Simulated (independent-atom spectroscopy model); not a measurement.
Calculated: angle-resolved photoelectron peak ratio of a uniform film on a substrate, with effective attenuation lengths from TPP-2M inelastic mean free paths (nominal band gaps) corrected for elastic scattering by the single-scattering albedo, Dirac-Hartree-Slater cross sections, magic-angle geometry in the dipole approximation. Angles are from the surface normal. Film In (7 g/cm³) on Si (2.33 g/cm³), photon energy 5414.7 eV, peaks In 2p3/2 (film) and Si 1s (substrate).

Attenuation lengths: 3.01 nm for the film peak in the film, 5.91 nm for the substrate peak in the film and 6.42 nm in the substrate.

Question: The model is R = R∞·[1 − exp(−d/(L_f cos θ))]/exp(−d/(L_s cos θ)), with L_f and L_s the lengths of the film and substrate peaks in the film, and R∞ = 2.114 the ratio of the two bulk signals. How thick is the film?

```tsv
emission angle (°)	film/substrate ratio
0	2.30
10	2.34
20	2.46
30	2.69
40	3.10
45	3.41
50	3.82
55	4.40
```

Answer: d = 3.1 nm. At normal emission 1 − exp(−d/L_f) = 0.643 and exp(−d/L_s) = 0.592, which gives R ≈ 2.30.
